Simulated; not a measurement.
Total density of states per atom from plane-wave PAW PBEsol, in 0.25 eV bins, energy from the Fermi level:

```
E (eV) | states/eV/atom
    -7.85 | ######### 0.22
    -7.60 | ######## 0.18
    -7.35 | ######## 0.18
    -7.10 | ####### 0.18
    -6.85 | ######## 0.18
    -6.60 | ######### 0.21
    -6.35 | ########## 0.24
    -6.10 | ######## 0.18
    -5.85 | ###### 0.14
    -5.60 | ############# 0.31
    -5.35 | ############### 0.36
    -5.10 | ########### 0.27
    -4.85 | ######### 0.21
    -4.60 | ############# 0.32
    -4.35 | ############## 0.34
    -4.10 | ################ 0.38
    -3.85 | ######################## 0.57
    -3.60 | ####################### 0.55
    -3.35 | ################## 0.42
    -3.10 | ############# 0.30
    -2.85 | ############ 0.28
    -2.60 | ############# 0.32
    -2.35 | ###################### 0.52
    -2.10 | ############################# 0.68
    -1.85 | ######################### 0.59
    -1.60 | ################ 0.38
    -1.35 | ########################## 0.62
    -1.10 | ##################### 0.50
    -0.85 | ############################## 0.71
    -0.60 | ############################# 0.68
    -0.35 | ####################### 0.55
    -0.10 | ############ 0.28
     0.15 | ########## 0.24
     0.40 | ########## 0.23
     0.65 | ######### 0.20
     0.90 | ######## 0.20
     1.15 | ######### 0.21
     1.40 | ########### 0.26
     1.65 | ################ 0.38
     1.90 | #################### 0.48
     2.15 | ########################## 0.62
     2.40 | ######################## 0.57
     2.65 | ################ 0.38
     2.90 | ################## 0.43
     3.15 | ################### 0.45
     3.40 | ################### 0.46
     3.65 | ##################### 0.50
     3.90 | ##################### 0.50
     4.15 | ######################## 0.56
     4.40 | ######################## 0.56
     4.65 | ####################### 0.54
```

Q: Which compound is it?
(A) B, diamond
(B) Hf2GeB2, P-6m2 (Hf on 2h, Ge on 1a, B on 1b, B on 1f)
(C) Hf2AlB2, P-6m2 (Hf on 2h, Al on 1a, B on 1b, B on 1f)
(D) RuC, P-6m2 (Ru on 1a, C on 1f)

A: C, Hf2AlB2, P-6m2 (Hf on 2h, Al on 1a, B on 1b, B on 1f). Within 0.5 eV of the Fermi level: Hf 5d 67 %, Al 3p 17 %, B 2p 7 %. Projections are on Löwdin-orthogonalised atomic valence shells; empty p or d shells of many metals are not among them.

The start of the workflow was typed in or built on a structure type; neither database checked (COD, Materials Project) lists it. Whether it is the stable phase at ambient conditions was not checked. The cell was relaxed with PBEsol under the symmetry of its start; whether a distortion lowers the energy is not shown. The run is not spin-polarised. Scalar-relativistic: spin–orbit coupling is off unless named, which matters more the heavier the elements.

Potentials: the earlier of the program's two PAW sets. The files were generated under PBE; for other functionals the program regenerates the frozen cores, and for LDA and PBEsol the local potential too.
